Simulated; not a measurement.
CrS3Si:
```xyz
10
Lattice="5.8945 0.0000 0.0000 -2.9473 5.1048 0.0000 0.0000 0.0000 33.0000" Properties=species:S:1:pos:R:3 pbc="T T F"
Si     0.0000     0.0000    17.6071
Si     0.0000     0.0000    15.3929
Cr     0.0000     3.4032    16.5000
S      1.0536     1.8249    14.9403
S     -1.8936     3.2799    14.9403
S      0.8400     5.1048    14.9403
Cr     2.9473     1.7016    16.5000
S      1.8936     3.2799    18.0597
S     -1.0536     1.8249    18.0597
S     -0.8400     5.1048    18.0597
```
The run is spin-polarised; directions of the spins, atom by atom: 0 0 ↑ 0 0 0 ↓ 0 0 0.
Free-standing layer in the xy plane with vacuum along z and no interaction between images.

In-plane strain on the PBE-relaxed layer, atoms relaxed; plane-wave PAW PBE. Band edges on the k-mesh, from the upper vacuum level. Strained cells keep their symmetry and size, so buckling under compression is not allowed; words on stability below refer to the unstrained layer.

```
strain x / y (%)  ΔE (meV/atom)  tension xx (N/m)  tension yy (N/m)  thickness (Å)  VBM (eV)  CBM (eV)
----------------  -------------  ----------------  ----------------  -------------  --------  --------
-2 / -2                     [?]               [?]               [?]            [?]       [?]       [?]
-1 / 0                      [?]               [?]               [?]            [?]       [?]       [?]
0 / 0                       0.0              0.01              0.01           3.12     -6.05     -4.46
1 / 0                       0.8              0.84              0.20           3.11     -6.05     -4.49
2 / 2                       7.7              1.97              1.97           3.06     -6.05     -4.58
4 / 4                      29.7              3.67              3.67           3.01     -6.07     -4.70
```

Some entries are withheld; supply them.


- -2 / -2, ΔE (meV/atom): 8.1
- -2 / -2, tension xx (N/m): -2.26
- -2 / -2, tension yy (N/m): -2.26
- -2 / -2, thickness (Å): 3.18
- -2 / -2, VBM (eV): -6.04
- -2 / -2, CBM (eV): -4.35
- -1 / 0, ΔE (meV/atom): 0.8
- -1 / 0, tension xx (N/m): -0.86
- -1 / 0, tension yy (N/m): -0.20
- -1 / 0, thickness (Å): 3.14
- -1 / 0, VBM (eV): -6.04
- -1 / 0, CBM (eV): -4.43

Space group P-31m (CrSiTe3-type). The layer was typed in or built on a layer type; whether it exists free-standing was not checked. Symmetry was held in the PBE relaxation, as lowered by the spin order; whether a distortion lowers the energy is not shown. Spin order of the final state: antiferromagnetic, chosen from 4 collinear starts compared on coarse meshes (ties went to the first, and starts can fall back to one state), not a proven ground state. No Hubbard U is applied.

Potentials: the later of the program's two PAW sets.

Edges and masses are those of Kohn–Sham bands, whose gap is no quasiparticle gap.
